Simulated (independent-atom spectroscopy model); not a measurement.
Simulated characterisation of Sr₃V₂O₇

Density 5.302 g/cm³ (from a cell in the Crystallography Open Database); formula mass 477 g/mol; mass fractions Sr 55.1 %, V 21.4 %, O 23.5 %.

**Electron-excited X-ray lines.** Calculated thin-foil intensities (RBEB ionisation, xraylib yields and rates) for an ideal detector. Only a fixed set of main lines is modelled (Kα, Kβ; from Sc Lℓ, Lη, Lα, Lβ1-4,6,15, Lγ1-3; from Gd Mα and Mβ, which are rough), and Siegbahn partners within 80 eV are merged at their weighted mean. Lines under 0.5 % are left out.

Conditions: 200 keV beam, spectrum up to 20 keV.

```
energy (keV)  assignment  relative intensity
       0.446        V Lℓ                 5.5
       0.454        V Lη                 1.8
       0.511     V Lα1,2                21.7
       0.518       V Lβ1                 7.6
       0.525     O Kα1,2               100.0
       0.590     V Lβ3,4                 1.9
       1.582       Sr Lℓ                 3.5
       1.649       Sr Lη                 1.3
       1.806    Sr Lα1,2                87.4
       1.872      Sr Lβ1                37.6
       1.902      Sr Lβ6                0.51
       1.943    Sr Lβ3,4                 5.2
       2.196    Sr Lγ2,3                0.66
       4.950     V Kα1,2                57.8
       5.427     V Kβ1,3                 7.6
      14.142    Sr Kα1,2                51.1
      15.832    Sr Kβ1,3                 8.1
      16.085      Sr Kβ2                 1.0
```

**Photon attenuation.** Computed as the mass-weighted sum of elemental attenuation coefficients from the Elam tables.

```
hν (keV)  μ/ρ (cm²/g)  half-value layer (mm)  photo (%)  coherent (%)  incoherent (%)
    3.42        691.9                0.00189       99.5           0.5             0.0
   8.048        111.7                 0.0117       98.4           1.5             0.1
      10        62.01                 0.0211       97.6           2.2             0.1
      20        39.19                 0.0334       98.2           1.5             0.3
     100       0.5591                   2.34       69.6           7.8            22.6
     204       0.1660                   7.88       28.0           7.1            64.8
     255       0.1324                   9.87       18.3           5.8            75.9
     300       0.1160                   11.3       13.1           4.9            82.0
     511      0.08333                   15.7        4.3           2.4            93.3
   661.7      0.07274                   18.0        2.6           1.6            95.7
```

**Photoelectron survey.** Peak areas are calculated for a homogeneous solid (computed cross sections, dipole angular factors, TPP-2M paths, tabulated binding energies of the elements, no chemical shifts). The TPP-2M gap parameter is set to 0, which shortens the paths if the solid is an insulator. At this photon energy non-dipole terms are ignored and TPP-2M is extrapolated. Listed are full shells bound by more than 14 eV, with kinetic energy above 150 eV and area above 1 % of the strongest (a doublet is listed only if both partners pass the cuts on binding and kinetic energy, and then whole if its stronger partner passes 1 %); Auger lines and the 2s levels of N, O and F are left out, and shallow levels are bands in real solids.

Conditions: photon energy 5414.7 eV, 60° between source and analyser.

```
binding energy (eV)  assignment  relative intensity
               20.1    Sr 4p3/2                 2.3
               21.6    Sr 4p1/2                 1.2
               37.2        V 3p                 1.5
               38.9       Sr 4s                 2.6
               66.3        V 3s                 2.4
              134.2    Sr 3d5/2                 3.1
              136.0    Sr 3d3/2                 2.2
              270.0    Sr 3p3/2                18.6
              280.3    Sr 3p1/2                10.2
              358.7       Sr 3s                16.9
              512.1     V 2p3/2                 7.3
              519.8     V 2p1/2                 3.9
              532.0        O 1s                16.6
              626.7        V 2s                15.4
             1940.0    Sr 2p3/2               100.0
             2007.0    Sr 2p1/2                54.0
             2216.0       Sr 2s                66.3
```

**X-ray optical constants.** Calculated from Henke scattering factors for independent atoms, n = 1 − δ + iβ; rough below about 100 eV and near edges. The attenuation length counts photoabsorption alone, and no critical angle is given where β exceeds 0.3 δ.

| hν (eV) | δ | β | attenuation length (μm) | critical angle (°) |
| --- | --- | --- | --- | --- |
| 104 | 3.686e-02 | 1.245e-02 | 0.0762 | – |
| 245 | 7.287e-03 | 5.103e-03 | 0.0789 | – |
| 1486.7 | 4.025e-04 | 5.773e-05 | 1.15 | 1.63 |
| 1740 | 2.827e-04 | 3.310e-05 | 1.71 | 1.36 |
| 2984.3 | 1.098e-04 | 1.749e-05 | 1.89 | 0.849 |
| 7600 | 1.722e-05 | 8.957e-07 | 14.5 | 0.336 |
| 8047.8 | 1.536e-05 | 7.242e-07 | 16.9 | 0.318 |
| 9251.7 | 1.160e-05 | 4.303e-07 | 24.8 | 0.276 |
| 14200 | 4.844e-06 | 8.477e-08 | 82.0 | 0.178 |
| 17479.3 | 3.205e-06 | 1.673e-07 | 33.7 | 0.145 |

The total electron density is 1.45 per Å³.
